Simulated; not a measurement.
The Cs–Ag system

Theory: DFT PBE, scalar-relativistic, plane waves, PAW. Settings: cutoff 420 eV, Γ-centred meshes spaced at most about 0.3 Å⁻¹, and about 0.25 Å⁻¹ or finer for metals (2π included), Gaussian smearing. No spin polarisation.

Energies over the elements count from the elements' standard structures at the same level, with no fitted energy shifts.

Temperature and zero-point effects are left out. The k mesh leaves some 4 meV/atom of noise in the energy of each metallic cell. Kohn–Sham gaps at this level usually fall short of measured ones.

Database cells and invented structures were relaxed alike (other known phases may be missing); the table has the lowest at each composition. The lowest database cells of Cs (-0.003) and Ag (-0.005) lie slightly below the reference, and the hull starts from those values.

```csv
phase,lowest structure,reached from,V (Å³/atom),ΔE_f (eV/atom),above hull (eV/atom),gap on mesh (eV)
Cs3Ag,P6_3/mcm (No. 193),random cell with space group P6_3/mcm,84.1,0.075,0.078,0.00
Cs2Ag,P6/mmm (No. 191),ThCu2 type (P6/mmm),57.3,0.238,0.241,0.00
CsAg,Cmcm (No. 63),ScGa type (Cmcm),46.7,0.011,0.015,0.15
CsAg2,P6/mmm (No. 191),random cell,37.1,0.077,0.082,0.00
CsAg3,Fm-3m (No. 225),BiF3 (D0_3) type (Fm-3m),29.8,0.523,0.527,0.00
```

No compound lies below the elements; the nearest is CsAg at 0.011 eV/atom.

CsAg in this cell would release 15 meV/atom by parting into 50.0 % Cs + 50.0 % Ag (shares of atoms). Cs3Ag in this cell would release 78 meV/atom by parting into 75.0 % Cs + 25.0 % Ag (shares of atoms). CsAg2 in this cell would release 82 meV/atom by parting into 33.3 % Cs + 66.7 % Ag (shares of atoms). Some types were kept out of the candidates beforehand, so the set may lack a known form.
